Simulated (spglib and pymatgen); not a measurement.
This cell was written in a non-standard basis with a shifted origin.

```
HfS3
1.0
    0.00000     3.59888     0.00000
   -1.20588     3.59888     9.08946
    6.33989     0.00000    -9.08946
Hf S
2 6
Cartesian
  3.31754   4.16189  -3.34465
  0.75083   2.36245  -0.59309
  1.78539   4.16189   0.95748
  3.31825   2.36245  -1.49712
  1.07710   5.96133   4.19424
  4.35126   2.36245  -4.89404
  6.05700   0.56301  -8.13316
 -0.45576   4.16189   6.64885
```

Q: Find the space group, the conventional cell and the occupied Wyckoff positions.

A: Monoclinic, point group 2/m, Pearson symbol mP8; the primitive cell holds 8 atoms. Sites, in one of the equivalent choices of origin:

Space group P2₁/m (No. 11); a = 5.1340 Å, b = 3.5989 Å, c = 9.1691 Å, α = 90.00°, β = 97.56°, γ = 90.00°

| atom | site | symmetry | x | y | z |
|---|---|---|---|---|---|
| Hf | 2e | m | 0.7144 | 0.2500 | 0.3486 |
| S | 2e | m | 0.1243 | 0.2500 | 0.8218 |
| S | 2e | m | 0.2377 | 0.2500 | 0.4481 |
| S | 2e | m | 0.4728 | 0.7500 | 0.1781 |

Coordinates from mp-9922 of the Materials Project (computed, not measured). Worked out with spglib and pymatgen to 0.01 Å.
